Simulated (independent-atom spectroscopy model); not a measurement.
CsAlH₈N₄: electron backscattering and penetration

Material: CsAlH₈N₄, density 2.509 g/cm³ (from a DFT-relaxed cell). Monte Carlo simulation with 6000 electron tracks, free-atom Dirac elastic cross sections and the Joy-Luo stopping power; no straggling, secondaries or channelling.

Input settings:

```yaml
task: "sem"
elements: ["Cs", "Al", "H", "N"]
counts: [1, 1, 8, 4]
density: 2.509   # g/cm^3
beam_energy: [2, 5, 7]   # keV
tilt: 45   # deg
```

Beam tilt 45° from the normal.

```
beam (keV)  backscatter coefficient  mean exit energy / beam energy  depth holding 99 % of tracks (nm)  median deposition depth (nm)  radius holding 90 % of exits (nm)
         2                     0.32                            0.67                                 83                            23                                 49
         5                     0.35                            0.70                                340                            96                                210
         7                     0.36                            0.70                                580                           160                                360
```

Run: 0.43 s of CPU time on 1 thread of Intel(R) Xeon(R) Processor @ 2.60GHz (shared host), peak memory 0.87 GiB.
